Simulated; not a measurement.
Input file for the unnamed code:

Unnamed-code input:
```yaml
crystal:
  lattice:
    - [2.7687567992, 3.8613877186, 0.0]
    - [-2.7687567992, 3.8613877186, 0.0]
    - [-1.1926060435, 0.0, 8.3846325627]
  atoms:
    - { symbol: Ge, position: [0.2269108552, 0.7730891448, 0.7073413902] }
    - { symbol: Ge, position: [0.7730891448, 0.2269108552, 0.2926586098] }
    - { symbol: Pd, position: [0.1875298355, 0.1875298355, 0.5] }
    - { symbol: Pd, position: [0.8124701645, 0.8124701645, 0.5] }
    - { symbol: Pd, position: [0.7238725852, 0.7934023391, 0.8262659736] }
    - { symbol: Pd, position: [0.2761274148, 0.206597661, 0.1737340264] }
    - { symbol: Pd, position: [0.7934023391, 0.7238725852, 0.1737340264] }
    - { symbol: Pd, position: [0.2065976609, 0.2761274148, 0.8262659736] }
    - { symbol: Pd, position: [0.6552071861, 0.3447928139, 0.6472811825] }
    - { symbol: Pd, position: [0.3447928139, 0.6552071861, 0.3527188175] }
    - { symbol: Pd, position: [0.7445796646, 0.2554203354, 0.9939326289] }
    - { symbol: Pd, position: [0.2554203354, 0.7445796646, 0.0060673711] }
kpoints:
  mp_grid: { grid: [9, 9, 5] }
hamiltonian:
  xc: r2scan
  pseudopotentials: { kind: paw }
scf:
  occupations: { method: gaussian, width: 0.05 }
relax:
  f_tol: 0.01
  max_steps: 60
  cell: { stress_tol: 0.015 }
output: { eigenvalues: true }
```

Output (shortened):

```
Relaxation: its limit of steps is 60 (relax.max_steps)
Pseudopotentials: kind: paw
Pseudopotential: Ge, paw, valence charge 14
Pseudopotential: Pd, paw, valence charge 18
Functional definition: r2SCAN
Crystal: 12 atoms, lattice volume = 179.284 Å³
Basis set: ecut = 500 eV, 4545 PW (Γ), exchange–correlation on 144×144×256 points (64 copies of the dense FFT grid, shifted against one another)
Bands: 125, of which v1, the nominal top of the filled ones, is band 104 counted from 1 (103 counted from 0)
Symmetry: 4 space group operations
Space group: C2/m (ITA 12), of the structure as read, at distance tolerance 5.6e-5 Å
k-points: 115 of 405
PAW frozen core: Ge, regenerated for the run's functional
PAW frozen core: Pd, regenerated for the run's functional
Initial wavefunctions: pseudopotential atomic-orbital guess
Eigensolver: davidson
Functional: x = r2scan, c = r2scan; τ floored in thin density (d = 2e-4 eV/Å³)
all-band conjugate gradients solve this SCF's bands
SCF 1 converged in 10 iterations: F = -78467.045381 eV  dr2 = 8.58e-8
relax step   1: F+E_penalty+E_count = -78467.04538072 eV  Δ(F+E_penalty+E_count) = +0.000e0 eV  max|allowed force component| = 5.087e-3 eV/Å  Δτ_max = 0.0000 Å  P = +0.023 GPa  Ω = 179.284 Å³  (10 SCF iters, dr2 threshold 1.00e-7 eV, accepted)
density extrapolation: transplant  |δρ|_rms = 5.759e-2 e/Å³  SAD shift = 2.359e-3 e/Å³
Crystal: 12 atoms, lattice volume = 179.320 Å³
Basis set: ecut = 500 eV, 4549 PW (Γ), exchange–correlation on 144×144×256 points (64 copies of the dense FFT grid, shifted against one another)
Initial density: handed on by an earlier stage of this run
Initial wavefunctions: those handed on with the density
SCF 2 converged in 7 iterations: F = -78467.045339 eV  dr2 = 2.96e-9
relax step   2: F+E_penalty+E_count = -78467.04533860 eV  Δ(F+E_penalty+E_count) = +4.212e-5 eV  max|allowed force component| = 1.971e-3 eV/Å  Δτ_max = 0.0008 Å  P = -0.013 GPa  Ω = 179.320 Å³  energy of the carried Pulay correction = -5.717e-5 eV  (7 SCF …
density extrapolation: transplant  |δρ|_rms = 5.758e-2 e/Å³  SAD shift = 8.169e-4 e/Å³
Crystal: 12 atoms, lattice volume = 179.301 Å³
SCF 3 converged in 7 iterations: F = -78467.045370 eV  dr2 = 4.65e-10
relax step   3: F+E_penalty+E_count = -78467.04537030 eV  Δ(F+E_penalty+E_count) = -3.170e-5 eV  max|allowed force component| = 5.770e-4 eV/Å  Δτ_max = 0.0002 Å  P = +0.004 GPa  Ω = 179.301 Å³  energy of the carried Pulay correction = -2.727e-5 eV  (7 SCF …
Crystal: 12 atoms, lattice volume = 179.301 Å³
Initial wavefunctions: pseudopotential atomic-orbital guess (no wavefunctions were taken with the density)
SCF 4 converged in 6 iterations: F = -78467.045403 eV  dr2 = 2.34e-12
relax step   4: F+E_penalty+E_count = -78467.04540298 eV  Δ(F+E_penalty+E_count) = -3.268e-5 eV  max|allowed force component| = 5.777e-4 eV/Å  Δτ_max = 0.0000 Å  P = +0.004 GPa  Ω = 179.301 Å³  stress off target by 7.58e-3 GPa  SCF on the basis re-selected at …
SCF converged after 6 iterations
Stability not checked: this state was not tested for a lower state beside it, because too few of the mixer's solves of this state at the end of the SCF gave a …
Free energy (F): -78467.045403 eV
Harris-Foulkes:  -78467.045403 eV  (|F-HF|=2.91e-11)
Internal energy: -78467.037595 eV  (E = F + TS)
E sigma→0 (E₀):  -78467.041499 eV
Entropy (-TS):   -0.007808 eV (-0.651 meV/atom)
Fermi energy:    18.563048 eV
--- Per-component energies (eV) ---
  E_band       = -1784.464410
  E_kinetic    = 5386.368684
  E_local      = -21962.338257  (includes V_loc(G=0)·N_el)
  E_nonlocal   = 3020.938119
  E_hartree    = 9097.694380
  E_xc         = -1744.070428
  E_vxc        = -2466.300895  (∫ρ·V_xc dr)
  E_paw        = -41795.384067  (= ΣΔE_a)
  E_vpaw       = -4138.160988  (= ΣTr[D̂ρ^β])
  E_aug_tail   = 0.001106  (compensation charges beyond the density's cutoff)
  E_vtau       = 179.639028  (kinetic-family band-sum trace: ∫τ·v_τ [+ j·A + Jᵃ·Aᵃ] dr)
  E_ewald      = -30463.554735
  E_core_change = -6.692397  (= ΣΔE_core)
  E_smearing   = -0.007808  (= −TS)
  E_closure    =  0.000000  (closes the sum)
  Σ components = -78467.045403   (vs F -78467.045403, Δ=0.00e0)
--- Forces (eV/Å), atoms counted from 1 ---
  atom   1  Ge     0.00041244     0.00000000    -0.00034849
  atom   2  Ge    -0.00041244     0.00000000     0.00034849
  atom   3  Pd     0.00000000     0.00012811     0.00000000
  atom   4  Pd     0.00000000    -0.00012811     0.00000000
  atom   5  Pd    -0.00005794    -0.00000724    -0.00003493
  atom   6  Pd     0.00005794     0.00000724     0.00003493
  atom   7  Pd     0.00005794    -0.00000724     0.00003493
  atom   8  Pd    -0.00005794     0.00000724    -0.00003493
  atom   9  Pd    -0.00012050     0.00000000     0.00007911
  atom  10  Pd     0.00012050     0.00000000    -0.00007911
  atom  11  Pd     0.00012419     0.00000000    -0.00057767
  atom  12  Pd    -0.00012419     0.00000000     0.00057767
  max |Σ_I F_I| component: 1.08e-19 eV/Å
--- Stress (GPa, compression-positive) ---
        0.006108       0.000000       0.002402
        0.000000       0.001290       0.000000
        0.002402       0.000000       0.003667
  P = ⅓ Tr σ = 0.0037 GPa (0.037 kbar)
  The stress holds the Pulay correction. Without it, at fixed plane waves, as pw.x and ABINIT print it: P = -0.2508 GPa
  The stress includes an estimate of the error left by incomplete SCF convergence (largest component 0.0000 GPa).
--- Band table (eV; the first three rows and the last of 115) ---
  k-point 0: bands = ["-67.9737", "-67.9596", "-67.9169", "-67.9057", "-67.8911", "-67.8871", "-67.8348", "-67.8239", "-67.7188", "-67.7128", "-33.0172", "-33.0033", "-32.9923", "-32.9876", "-32.9811", "-32.9581", "-32.9161", "-32.9153", "-32.8700", …
  k-point 1: bands = ["-67.9737", "-67.9596", "-67.9171", "-67.9056", "-67.8912", "-67.8870", "-67.8348", "-67.8239", "-67.7188", "-67.7128", "-33.0157", "-33.0036", "-32.9931", "-32.9858", "-32.9837", "-32.9617", "-32.9144", "-32.9131", "-32.8763", …
  k-point 2: bands = ["-67.9736", "-67.9596", "-67.9174", "-67.9053", "-67.8914", "-67.8868", "-67.8348", "-67.8239", "-67.7187", "-67.7128", "-33.0121", "-33.0051", "-32.9943", "-32.9879", "-32.9817", "-32.9683", "-32.9116", "-32.9100", "-32.8819", …
  k-point 114: bands = ["-67.9674", "-67.9650", "-67.9085", "-67.9043", "-67.8924", "-67.8877", "-67.8415", "-67.8243", "-67.7201", "-67.7133", "-33.0241", "-33.0088", "-32.9959", "-32.9899", "-32.9595", "-32.9164", "-32.9162", "-32.9110", "-32.8987", …
  band table: 125 of 125 bands, residual norms ≤ 1.0e-3 eV
--- Relaxed structure (3 steps of the walk, 3 accepted, 1 SCFs on fresh bases) ---
  F+E_penalty+E_count = -78467.04540298 eV   max|allowed force component| = 5.777e-4 eV/Å   (the final SCF, on the basis selected at the relaxed cell)
to start a new deck from the relaxed geometry:
  cell:  # Å, volume = 179.3015 Å³
    - [2.7683707059248994, 3.8614612923393334, 0.000431011332130567]
    - [-2.7683707059248994, 3.8614612923393334, -0.00043101133213056754]
    - [-1.1911345062293046, -5.420996231926094e-19, 8.386260162474004]
  atoms:
    - { symbol: Ge, position: [0.22696542639032877, 0.7730345736096714, 0.7073306179234449] }
    - { symbol: Ge, position: [0.7730345736096712, 0.22696542639032877, 0.29266938207655513] }
    - { symbol: Pd, position: [0.18756370880176473, 0.18756370880176473, 0.5] }
    - { symbol: Pd, position: [0.8124362911982351, 0.8124362911982351, 0.5] }
    - { symbol: Pd, position: [0.7238608340552614, 0.7933255524885731, 0.8262855753905639] }
    - { symbol: Pd, position: [0.27613916594473886, 0.20667444751142688, 0.17371442460943606] }
    - { symbol: Pd, position: [0.7933255524885732, 0.7238608340552612, 0.17371442460943606] }
    - { symbol: Pd, position: [0.206674447511427, 0.27613916594473875, 0.8262855753905639] }
    - { symbol: Pd, position: [0.6553418456411865, 0.3446581543588134, 0.6472757410388649] }
    - { symbol: Pd, position: [0.3446581543588134, 0.6553418456411866, 0.3527242589611352] }
    - { symbol: Pd, position: [0.7446296116406361, 0.2553703883593638, 0.9940227833938186] }
    - { symbol: Pd, position: [0.2553703883593638, 0.7446296116406362, 0.005977216606181622] }
```

Cost: roughly 14 core-minutes on shared cores.

The first step of the workflow began from a Materials Project structure, measured or hypothetical; the Crystallography Open Database copy checked does not list it. Whether it is the stable phase at ambient conditions was not checked. The r²SCAN relaxation kept the symmetry of its start; whether a distortion lowers the energy is not shown. No spin polarisation was allowed. Scalar-relativistic: spin–orbit coupling is off unless named, which matters more the heavier the elements.

Potentials: the later of the program's two PAW sets.

The unnamed code is a plane-wave DFT program.
